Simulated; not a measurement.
The cell whose phonons are given is a generated cell of Cd: the first start was made by placing the elements on the sites of a structure type, and the end was not matched to a known phase here, so it may be hypothetical. Known forms of Cd include space group No. 194.

Phonons of a relaxed structure of Cd by density-functional perturbation theory (low response-accuracy setting, no LO–TO term) at Γ and zone-boundary points with q components 0 or ½ of the primitive reciprocal vectors. Level of theory: r2SCAN (plane waves to 500 eV, PAW, scalar-relativistic). Γ-centred k-mesh 12×12×12, Fermi–Dirac smearing 0.05 eV. The values are rounded to 5 cm⁻¹; in metals and narrow-gap cells they move by 10 % and more with mesh and smearing.

```
Cd
1.0
    2.94470     0.00000     0.00000
    0.00000     2.94470     0.00000
    0.00000     0.00000     2.94470
Cd
1
Cartesian
  1.47235   1.47235   1.47235
```

Space group Pm-3m (No. 221), AFLOW prototype A_cP1_221_a (A_h).

```tsv
q	wavenumbers (cm⁻¹; i marks imaginary)
Γ	0 (×3)
X (½, 0, 0)	20i (×2), 125
M (½, ½, 0)	50i, 120 (×2)
R (½, ½, ½)	105 (×3)
```

It is dynamically unstable: imaginary modes at X (½, 0, 0) (20i cm⁻¹), M (½, ½, 0) (50i cm⁻¹).

Following the mode at M (½, ½, 0): The pattern moves Cd by 1.00 (largest amplitude of each element, relative to the largest of all) and lowers the symmetry to P4/nmm (No. 129) in a cell of 2 atoms. On relaxation it does not go back: it reaches I4/mmm (No. 139), AFLOW prototype A_tI2_139_a (A_a), 0.15 eV/atom below the parent; volume -12.8 %.

```cif
data_Cd2
_chemical_formula_sum 'Cd2'
_space_group_name_H-M_alt 'I4/mmm'
_space_group_IT_number 139
_space_group_name_Hall '-I 4 2'
_cell_length_a 3.90954
_cell_length_b 3.90954
_cell_length_c 2.91347
_cell_angle_alpha 90.000
_cell_angle_beta 90.000
_cell_angle_gamma 90.000
loop_
_atom_site_label
_atom_site_type_symbol
_atom_site_symmetry_multiplicity
_atom_site_Wyckoff_symbol
_atom_site_fract_x
_atom_site_fract_y
_atom_site_fract_z
_atom_site_occupancy
Cd1 Cd 2 a 0.00000 0.00000 0.00000 1
```
(The calculation used a cell of 1 atom; values per cell refer to that cell.)

Following the mode at X (½, 0, 0) (one member of a degenerate set): The pattern moves Cd by 1.00 (largest amplitude of each element, relative to the largest of all) and lowers the symmetry to Pmma (No. 51) in a cell of 2 atoms. On relaxation it does not go back: it reaches P6/mmm (No. 191), AFLOW prototype A_hP1_191_a (A_f, as in Sn), 0.07 eV/atom below the parent; volume -5.3 %.

This cell reached from the mode at X, which may be hypothetical and is not the known No. 194 form of Cd, has the hexagonal space group P6/mmm (No. 191), Pearson symbol hP1. Cell: a = b = 2.9555 Å, c = 3.1951 Å, α = β = 90.00°, γ = 120.00°. Cd on 1b is surrounded by 6 Cd at 2.956 Å and 2 Cd at 3.195 Å. (Neighbours: up to the widest gap in distance over summed covalent radii, below 1.35, at either atom.)

No spin polarisation in the result.
